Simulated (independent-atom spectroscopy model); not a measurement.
Calculated for a thin film: kinematic factor at the mean atomic weight, Rutherford cross section in the laboratory frame with L'Ecuyer screening, area = atoms × cross section. Energy loss, isotope splitting and nuclear resonances are left out, resolution is ideal, and atoms about as light as the ion give no peak. Conditions: 2 MeV ⁴He ions, scattering angle 120°.

Question: Which composition gives this spectrum?

| energy (keV) | relative intensity |
| --- | --- |
| 1631 | 100.0 |
| 1683 | 17.6 |
| 1840 | 65.6 |

In this model the signal per atom, relative to the largest, is 0.203 for the peak at 1631, 0.268 for the peak at 1683, 1.00 for the peak at 1840.

A. NdGaCo₄
B. Nd₂Ga₂Co₁₅
C. Nd₃GaCo₃
D. NdGa₄Co₉

Answer: B. Assignments: 1631 Co, 1683 Ga, 1840 Nd. Intensity over signal per atom gives Co 100.0/0.203 ≈ 490, Ga 17.6/0.268 ≈ 66, Nd 65.6/1.00 ≈ 66, in the ratio 15 : 2 : 2.
